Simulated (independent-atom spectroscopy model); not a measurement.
k-ratios are calculated against notional pure-element standards by Monte Carlo with 8000 tracks; absorption is included, secondary fluorescence is not, and H to Be give no line.

Task: At 10 keV and take-off angle 40° a compound of density 8.172 g/cm³ gives the k-ratios Al Kα 0.199, Rh Lα 0.737. It holds only these elements. What is its simplest formula?

Result: The composition follows by iterating the matrix correction: AlRh, with mass fractions Al 20.8 %, Rh 79.2 %. The matrix corrections, mass fraction over k-ratio, are Al 1.04, Rh 1.08; the escaping fractions of the generated X-rays are Al 0.77, Rh 0.92.

Run: 0.43 s of CPU time on 1 thread of Intel(R) Xeon(R) Processor @ 2.60GHz (shared host), peak memory 0.87 GiB. The time includes the standards where they had not yet been cached.
